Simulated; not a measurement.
A generated cell, not matched to a known phase here, of P2W: I4/mmm (No. 139), tI6; a = 3.2344 Å, b = 3.2344 Å, c = 7.8252 Å, α = 90.00°, β = 90.00°, γ = 90.00°; W 2a (0.000, 0.000, 0.000); P 4e (0.000, 0.000, 0.332). Computed with r2SCAN (plane waves to 500 eV, PAW, scalar-relativistic). Element references, the lowest calculated here: P (Cmce), W (Im-3m).

Total energies (eV/atom, σ → 0; comparable only within this code, potentials and settings):

```json
[
 {"phase": "P2W (I4/mmm)", "E (eV/atom)": "-3971.790"},
 {"phase": "P (Cmce)", "E (eV/atom)": "-759.164"},
 {"phase": "W (Im-3m)", "E (eV/atom)": "-10397.296"}
]
```

Q: What is the formation energy of this I4/mmm form of P2W from the elements?

A: E_f = -3971.790 − [2 × (-759.164) + 1 × (-10397.296)] / 3 = 0.08 eV/atom (0.3 eV per formula unit).

No anion corrections, zero temperature, no zero-point energy. The known monoclinic and orthorhombic forms of WP2 aren't calculated here, so the positive value speaks of this hypothetical cell only, not of the real compound's stability. Values are rounded to 0.01 eV/atom. Not shown to be the ambient phase of their composition (a lower form may be missing, and a cell relaxed within its start's symmetry can be a saddle point): P2W (I4/mmm). Spin-orbit coupling is missing from these energies, which matters for elements this heavy. The compounds carry no spin polarisation.
